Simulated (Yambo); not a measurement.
Yambo run on GaAlAs2 (space group R3m, No. 160). The wavefunctions are PBE (stringent potentials; pw.x of Quantum ESPRESSO, ONCV potentials, no spin-orbit coupling) ones on a 4×4×4 mesh (35 occupied bands); a = b = c = 6.9371 Å, α = β = γ = 33.60°.

Yambo input:

```
rim_cut
gw0
dyson
el_el_corr
HF_and_locXC
cohsex
em1s
RandQpts= 1000000
RandGvec= 1 Ry
EXXRLvcs= 114 Ry
VXCRLvcs= 456 Ry
Chimod= "HARTREE"
% BndsRnXs
 13 | 268 |
%
NGsBlkXs= 12 Ry
% LongDrXs
 1.0 | 1.0 | 1.0 |
%
ExtendOut
% QPkrange
 1 | 1 | 35 | 36 |
%
```

k points by index: 1 = Γ.

The o-*.qp file then holds:

```
#    K-point    Band    Eo [eV]    E [eV]    E-Eo [eV]    Vxc [eV]    Vnlxc [eV]    Sc|Eo [eV]    Re(Z)    Im(Z)
#
    1    35    0.000000    -2.667514    -2.667514    -13.76183    -15.46746    -0.961889    1.000000    0.000000
    1    36    0.895831    -0.658930    -1.554761    -13.62234    -9.924258    -5.252842    1.000000    0.000000
```
(The two width columns are left out.) Convergence of these settings isn't established.

Geometry relaxed with PBEsol.

The structure is a Materials Project entry; no match was found in the copy of COD used, and its stability was not checked.
